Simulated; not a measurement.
The start is a randomly generated symmetric cell of CoO (space group No. 99). Cell shape, volume and atoms are optimised at zero target pressure with PBEsol (plane waves to 420 eV, PAW, scalar-relativistic). The first steps use a coarse 9×9×8 k-mesh.

Starting cell:
```yaml
crystal:
  lattice:
    - [2.70483, 0.00000, 0.00000]
    - [0.00000, 2.70483, 0.00000]
    - [0.00000, 0.00000, 2.94930]
  atoms:
    - { symbol: Co, position: [0.50000, 0.50000, 0.11586] }
    - { symbol: O, position: [0.00000, 0.00000, 0.98371] }
```
Spin-polarised start, with parallel moments on Co.

Q: What symmetry does the relaxed structure have?

A: The space group goes from P4mm (No. 99) to P4/mmm (No. 123), with 2 atoms in the primitive magnetic cell.

Q: How do the shortest distances between atoms change?

A: The closest pairs of elements (up to four, under 3.6 Å), start → end: Co–O 1.95 → 1.90 Å; Co–Co 2.70 → 2.69 Å; O–O 2.70 → 2.69 Å.

Q: Is the relaxed structure metallic? Give its gap.

A: No gap (metallic).

Q: What magnetic moments remain?

A: Net 1.07 μB/atom, ferromagnetic.

Q: Give the final cell and atomic positions.

A: 
Space group P4/mmm (No. 123); a = 2.6893 Å, b = 2.6893 Å, c = 2.8193 Å, α = 90.00°, β = 90.00°, γ = 90.00°

```tsv
atom	site	symmetry	x	y	z
Co	1c	4/mmm	0.5000	0.5000	0.0000
O	1a	4/mmm	0.0000	0.0000	0.0000
```

Final values are on a 17×17×16 k-mesh of the relaxed cell. Spin state reached: ferromagnetic (net 1.07 μB/atom), from parallel starting moments; other spin orders were not run from this start. Real CoO is an antiferromagnetic insulator. The d or f electrons are treated with no Hubbard U. A magnetic insulating state can be missed without it.

The run could not lose the symmetry of its start, so the end can be a saddle point.

The relaxed structure here is a generated cell of CoO: the first start was made by a random draw of sites in a space group, and the end was not matched to a known phase here, so it may be hypothetical. Known forms of CoO include space group No. 225.
